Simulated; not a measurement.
MgSe:
```xyz
2
Lattice="0.0000 2.7249 2.7249 2.7249 0.0000 2.7249 2.7249 2.7249 0.0000" Properties=species:S:1:pos:R:3 pbc="T T T"
Mg     2.7249     2.7249     2.7249
Se     0.0000     0.0000     0.0000
```

Relaxed with PBEsol. Special points in fractions of this cell's reciprocal vectors: Γ (0.000, 0.000, 0.000); X (0.500, 0.000, 0.500); U (0.625, 0.250, 0.625); K (0.375, 0.375, 0.750); L (0.500, 0.500, 0.500); W (0.500, 0.250, 0.750).

Question: List the band energies nearest the valence-band maximum at these points for the unnamed program at the PBEsol level (PAW).

Answer: In eV from the valence-band maximum; about four levels below and three above (degenerate sets whole), none deeper than 8.9 eV; points with the same levels are listed once.

```tsv
k	below	above
Γ	0.00 0.00 0.00	2.50 7.36 7.36 7.36
X	-4.30 -1.80 -1.80	1.78 3.85 11.64
U	-3.81 -3.37 -1.45	3.00 6.21 8.93
L	-4.99 -0.59 -0.59	3.71 6.06 6.06
W	-3.35 -3.35 -2.57	4.53 6.93 7.49 7.49
```

Space group Fm-3m (rock salt). Symmetry was held in the PBEsol relaxation. Spin–orbit coupling is left out wherever it is not named.

Potentials: the later of the program's two PAW sets.
